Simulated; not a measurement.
Consider the following.

CuI:
```cif
data_Cu4I4
_chemical_formula_sum 'I4 Cu4'
_space_group_name_H-M_alt 'F-43m'
_space_group_IT_number 216
_space_group_name_Hall 'F -4 2 3'
_cell_length_a 5.86201
_cell_length_b 5.86201
_cell_length_c 5.86201
_cell_angle_alpha 90.000
_cell_angle_beta 90.000
_cell_angle_gamma 90.000
loop_
_atom_site_label
_atom_site_type_symbol
_atom_site_symmetry_multiplicity
_atom_site_Wyckoff_symbol
_atom_site_fract_x
_atom_site_fract_y
_atom_site_fract_z
_atom_site_occupancy
I1 I 4 c 0.25000 0.25000 0.25000 1
Cu1 Cu 4 a 0.00000 0.00000 0.00000 1
```
(The calculation used a cell of 2 atoms; values per cell refer to that cell.)

This is the LDA-relaxed structure.

Q: All from LDA in a plane-wave PAW code, unless another level is named. Estimate the largest static χ(2) component.

A: 11 pm/V.

Q: And the Born charges (a third of the trace)?

A: I -0.96, Cu +0.96 e.

Q: Predict the electronic dielectric constant ε∞ (DFPT).

A: 6.83.

Q: Give the static dielectric constant ε0 (ions relaxed, cell fixed).

A: 7.71.

The LDA relaxation kept the symmetry of its start; phonons on a q-mesh show no instability. The run is not spin-polarised. The volume moved by -17 % from the start of the relaxation. Scalar-relativistic: spin–orbit coupling is off unless named, which matters more the heavier the elements.

Potentials: the later of the program's two PAW sets.
